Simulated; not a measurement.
TaRh$_{3}$ (Cu3Au type, space group No. 221) is relaxed with the unnamed program at the PBE level (PAW). What lattice parameters of the conventional cell result?

a = 3.892 Å.

Space group Pm-3m (Cu3Au type). The workflow started from an entry of the Crystallography Open Database (COD). Its standing as an ambient phase is unchecked. The cell was relaxed with PBE under the symmetry of its start; its stability against distortions is not shown here. The run is not spin-polarised. Scalar-relativistic: spin–orbit coupling is off unless named, which matters more the heavier the elements.

Potentials: the later of the program's two PAW sets.
